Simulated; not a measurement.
AlN:
```
AlN
1.0
    3.11361     0.00000     0.00000
   -1.55680     2.69646     0.00000
    0.00000     0.00000     4.98342
Al N
2 2
Direct
  0.66667   0.33333   0.49902
  0.33333   0.66667   0.99902
  0.66667   0.33333   0.88098
  0.33333   0.66667   0.38098
```

Relaxed with PBEsol.

### Question
Give the optical modes at the zone centre with their infrared activity from DFPT, the unnamed program at the PBEsol level (PAW).

### Answer
Transverse frequencies, without the LO–TO term; a row sums one degenerate level.

```tsv
ω (cm⁻¹)	degeneracy	IR ((D/Å)²/amu)	activity	symmetry
235	2	0.00	IR-inactive	E2
542	1	0.00	IR-inactive	B1
606	1	36.18	IR	A1
652	2	0.00	IR-inactive	E2
663	2	63.84	IR	E1
713	1	0.00	IR-inactive	B1
```

### Question
How high does the top mode go among those that the LO–TO term moves?

### Answer
895 cm⁻¹ for q along x, 895 cm⁻¹ for q along y, 870 cm⁻¹ for q along z.

Space group P6_3mc (wurtzite). The cell was relaxed with PBEsol under the symmetry of its start; phonons on a q-mesh show no instability.

Potentials: the earlier of the program's two PAW sets. The files were generated under PBE; for other functionals the program regenerates the frozen cores, and for LDA and PBEsol the local potential too.
